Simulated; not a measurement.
In plane-wave PAW PBEsol, SrN2 in the MoSi2 or CaC2 type structure (I4/mmm) relaxes to a = 3.769 Å, c = 6.215 Å. Against the elements it lies at -0.62 eV/atom, with no fitted shifts.

Electronic character: metallic (no gap). Gap from PBEsol with spin–orbit coupling: none (metallic).

The bulk modulus is 751 kbar. The relaxed-ion elastic constants in GPa are C11 = 108, C12 = 69.1, C13 = 18.9, C33 = 314, C44 = 18.5, C66 = 60.0. The elastic constants imply a Debye temperature near 398 K. The highest mode at Γ lies at 1557 cm⁻¹.

The workflow started from a Materials Project entry (that database holds measured and hypothetical structures alike); the Crystallography Open Database copy checked does not list it. Its standing as an ambient phase is unchecked. The PBEsol relaxation kept the symmetry of its start; its stability against distortions is not shown here. As this level gives no gap, shear constants depend on the k-mesh and smearing (Fermi–Dirac, 0.1 eV here). As this level gives no gap, phonon frequencies hold no LO–TO term and depend on the k-mesh and smearing (Fermi–Dirac, 0.1 eV here). The references are the lowest solids computed at this level, not always the standard phases (solids in place of the gases). Scalar-relativistic: spin–orbit coupling is off unless named, which matters more the heavier the elements.

Potentials: the later of the program's two PAW sets.
